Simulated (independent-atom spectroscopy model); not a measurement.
**Ion backscattering of LuCu₃S₃**

Material: LuCu₃S₃, density 6.494 g/cm³ (from a DFT-relaxed cell). Calculated for a thin film: kinematic factor at the mean atomic weight, Rutherford cross section in the laboratory frame with L'Ecuyer screening, area = atoms × cross section. Energy loss, isotope splitting and nuclear resonances are left out, resolution is ideal, and atoms about as light as the ion give no peak.

Input settings:

```yaml
task: "rbs"
elements: ["Lu", "Cu", "S"]
counts: [1, 3, 3]
density: 6.494   # g/cm^3
ion: "He"
ion_energy: 2.0   # MeV
scattering_angle: 170   # deg
```

Conditions: 2 MeV ⁴He ions, scattering angle 170°.

```
energy (keV)  assignment  relative intensity  kinematic factor  cross section (b/sr)
        1215           S                15.0            0.6076                 0.326
        1557          Cu                50.2            0.7785                  1.09
        1826          Lu               100.0            0.9132                  6.53
```
